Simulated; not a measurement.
BeSe (wurtzite, P6_3mc) at seven volumes, PBEsol (plane waves, PAW), shape and atoms relaxed at each. One row is withheld.

```csv
V (Å³/atom),P (GPa),gap on the k-mesh (eV)
15.357,8.97,2.71
15.863,5.53,2.85
16.369,2.56,2.98
16.875,0.00,3.09
17.382,-2.21,3.18
17.888,-4.12,3.22
18.394,?,?
```

Task: Fit the shown pressures and predict the withheld one.

Result: Third-order Birch–Murnaghan: P = (3/2)B₀(x^(7/2) − x^(5/2))[1 + (3/4)(B′ − 4)(x − 1)] with x = (V₀/V)^(2/3). Least squares on the six rows gives V₀ = 16.875 Å³/atom, B₀ = 79.20 GPa, B′ = 3.89. At V = 18.394, x = 0.9442 and P = -5.77 GPa. The run itself gave -5.77 GPa.

Task: Do the same for the gap.

Result: A parabola in y = ln(V/V₀) gives E_g = 3.09 + (3.0)y + (-11)y² eV; at y = 0.0862 that is 3.27 eV. The run gave 3.23 eV.

The start of the workflow was typed in or built on a structure type; neither database checked (COD, Materials Project) lists it. COD files the formula under space group No. 216. Whether it is the stable phase at ambient conditions was not checked. The PBEsol relaxation kept the symmetry of its start; its stability against distortions is not shown here. Spin–orbit coupling is left out wherever it is not named.

Potentials: the earlier of the program's two PAW sets. The files were generated under PBE; for other functionals the program regenerates the frozen cores, and for LDA and PBEsol the local potential too.
